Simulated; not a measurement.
With PBEsol in a plane-wave PAW code, ZrO2 in the monoclinic phase (P2_1/c; Zr on 4e, O on 4e, O on 4e) relaxes to a = 5.128 Å, b = 5.212 Å, c = 5.296 Å, β = 99.6°. Against the elements it lies at -3.47 eV/atom, with no fitted shifts.

It is gapped at this level: 3.60 eV (indirect). The screened hybrid HSE06 puts the gap at 5.22 eV. Gap from PBEsol with spin–orbit coupling: 3.60 eV. Electrons at the band edge weigh 0.98, 0.98, 12 mₑ (principal values). The hole mass is 1.9, 2.1, 17 mₑ (principal values).

The cell was relaxed with PBEsol under the symmetry of its start. The run is not spin-polarised. The references are the lowest solids computed at this level, not always the standard phases (solids in place of the gases). Spin–orbit coupling is left out wherever it is not named.

Potentials: the earlier of the program's two PAW sets. The files were generated under PBE; for other functionals the program regenerates the frozen cores, and for LDA and PBEsol the local potential too.
